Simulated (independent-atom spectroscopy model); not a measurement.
Ion backscattering of BaTiFe₃Bi₃O₁₂

Material: BaTiFe₃Bi₃O₁₂, density 7.417 g/cm³ (from a DFT-relaxed cell). Calculated for a thin film: kinematic factor at the mean atomic weight, Rutherford cross section in the laboratory frame with L'Ecuyer screening, area = atoms × cross section. Energy loss, isotope splitting and nuclear resonances are left out, resolution is ideal, and atoms about as light as the ion give no peak.

Conditions: 2 MeV ⁴He ions, scattering angle 170°.

```
energy (keV)  assignment  relative intensity  kinematic factor  cross section (b/sr)
         725           O                 3.3            0.3625                0.0741
        1434          Ti                 2.3            0.7170                 0.626
        1504          Fe                 9.9            0.7520                 0.877
        1781          Ba                15.3            0.8907                  4.08
        1854          Bi               100.0            0.9268                  8.89
```
